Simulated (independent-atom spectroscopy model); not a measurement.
Simulated ion backscattering from a thin film (Rutherford cross sections with L'Ecuyer screening, mean atomic weights, no energy loss or resonances); ideal resolution, and atoms about as light as the ion give no peak. Conditions: 2 MeV ⁴He ions, scattering angle 120°.

Task: Which composition gives this spectrum?

| energy (keV) | relative intensity |
| --- | --- |
| 1808 | 39.1 |
| 1846 | 100.0 |

In this model the signal per atom, relative to the largest, is 0.652 for the peak at 1808, 1.00 for the peak at 1846.

A. SmSn₃
B. Sm₅Sn₃
C. SmSn₂
D. Sm₂Sn₅

Result: B. Assignments: 1808 Sn, 1846 Sm. Intensity over signal per atom gives Sn 39.1/0.652 ≈ 60, Sm 100.0/1.00 ≈ 100, in the ratio 3 : 5.
